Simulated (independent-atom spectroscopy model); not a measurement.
# Ta₂O₅: electron backscattering and penetration

Material: Ta₂O₅, density 8.2 g/cm³ (nominal value). Simulated by single-scattering Monte Carlo in a thick homogeneous target (6000 tracks per energy, so values carry statistical noise): Dirac partial-wave elastic cross sections of free atoms and continuous slowing down by the Joy-Luo formula, without straggling or secondary electrons. Tracks are followed down to 3 % of the beam energy or 100 eV, whichever is larger.

Input settings:

```yaml
task: "sem"
elements: ["Ta", "O"]
counts: [2, 5]
density: 8.2   # g/cm^3
beam_energy: [2, 15, 30]   # keV
tilt: 45   # deg
```

Beam tilt 45° from the normal.

```
beam (keV)  backscatter coefficient  mean exit energy / beam energy  depth holding 99 % of tracks (nm)  median deposition depth (nm)  radius holding 90 % of exits (nm)
         2                     0.43                            0.71                                 37                           9.2                                 20
        15                     0.49                            0.77                                690                           190                                390
        30                     0.51                            0.78                               2100                           590                               1200
```

Run: 0.84 s of CPU time on 1 thread of Intel(R) Xeon(R) Processor @ 2.60GHz (shared host), peak memory 0.87 GiB.
